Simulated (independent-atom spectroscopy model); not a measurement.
Model calculation of the angle-resolved photoelectron peak ratio of a uniform film on a substrate, with effective attenuation lengths from TPP-2M inelastic mean free paths (nominal band gaps) corrected for elastic scattering by the single-scattering albedo, Dirac-Hartree-Slater cross sections, magic-angle geometry in the dipole approximation. Angles are from the surface normal. Film B₄C (2.22 g/cm³) on SiC (3.21 g/cm³), photon energy 1486.7 eV, peaks B 1s (film) and Si 2s (substrate).

Attenuation lengths: 2.97 nm for the film peak in the film, 3.04 nm for the substrate peak in the film and 2.54 nm in the substrate.

Question: The model is R = R∞·[1 − exp(−d/(L_f cos θ))]/exp(−d/(L_s cos θ)), with L_f and L_s the lengths of the film and substrate peaks in the film, and R∞ = 1.182 the ratio of the two bulk signals. How thick is the film?

| emission angle (°) | film/substrate ratio |
| --- | --- |
| 0 | 0.470 |
| 10 | 0.478 |
| 20 | 0.505 |
| 30 | 0.557 |
| 40 | 0.646 |
| 45 | 0.713 |
| 50 | 0.804 |
| 55 | 0.932 |

Answer: d = 1.0 nm. At normal emission 1 − exp(−d/L_f) = 0.286 and exp(−d/L_s) = 0.720, which gives R ≈ 0.470.
